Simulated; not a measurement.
Ga$_{2}$O$_{3}$:
Space group Pna2₁ (No. 33); a = 5.1179 Å, b = 8.7993 Å, c = 9.4161 Å, α = 90.00°, β = 90.00°, γ = 90.00°

```tsv
atom	site	symmetry	x	y	z
Ga	4a	1	0.1770	0.3477	0.2067
Ga	4a	1	0.1876	0.6619	0.0176
Ga	4a	1	0.1784	0.0322	0.0043
Ga	4a	1	0.1913	0.3497	0.7961
O	4a	1	0.0231	0.4886	0.6417
O	4a	1	0.1530	0.3415	0.4062
O	4a	1	0.0294	0.8242	0.1345
O	4a	1	0.0191	0.1675	0.1470
O	4a	1	0.1516	0.6712	0.3793
O	4a	1	0.1510	0.0018	0.4129
```

Relaxed at zero pressure with PBE in a plane-wave PAW code.

Problem. The volume is lowered by 6 % and shape and atoms relax at that volume. What pressure results, and how do the axes share the change?

Solution. 12.1 GPa; a -1.7 %, b -2.0 %, c -2.4 %; the energy rises by 23 meV/atom.

Problem. The gap sampled on the k-mesh is 2.10 eV before. And after?

Solution. 2.59 eV.

Problem. Give the new structure.

Solution. 
Space group Pna2₁ (No. 33); a = 5.033 Å, b = 8.620 Å, c = 9.187 Å, α = β = γ = 90.00°

```json
[
 {"atom": "Ga", "site": "4a", "symmetry": "1", "x": "0.1810", "y": "0.3489", "z": "0.2050"},
 {"atom": "Ga", "site": "4a", "symmetry": "1", "x": "0.1859", "y": "0.6621", "z": "0.0173"},
 {"atom": "Ga", "site": "4a", "symmetry": "1", "x": "0.1772", "y": "0.0299", "z": "0.0044"},
 {"atom": "Ga", "site": "4a", "symmetry": "1", "x": "0.1909", "y": "0.3484", "z": "0.7958"},
 {"atom": "O", "site": "4a", "symmetry": "1", "x": "0.0216", "y": "0.4868", "z": "0.6419"},
 {"atom": "O", "site": "4a", "symmetry": "1", "x": "0.1554", "y": "0.3406", "z": "0.4062"},
 {"atom": "O", "site": "4a", "symmetry": "1", "x": "0.0238", "y": "0.8264", "z": "0.1371"},
 {"atom": "O", "site": "4a", "symmetry": "1", "x": "0.0245", "y": "0.1661", "z": "0.1470"},
 {"atom": "O", "site": "4a", "symmetry": "1", "x": "0.1495", "y": "0.6716", "z": "0.3826"},
 {"atom": "O", "site": "4a", "symmetry": "1", "x": "0.1505", "y": "0.0041", "z": "0.4090"}
]
```

The phase is kept; no other phase was compared at this pressure.

Space group Pna2_1. The starting cell was built on a structure type; it is that of κ-Ga$_{2}$O$_{3}$, a metastable phase known from thin films. The stable phase at ambient conditions is β (space group No. 12). Symmetry was held in the PBE relaxation; its stability against distortions is not shown here. Scalar-relativistic: spin–orbit coupling is off unless named, which matters more the heavier the elements.

Potentials: the later of the program's two PAW sets.
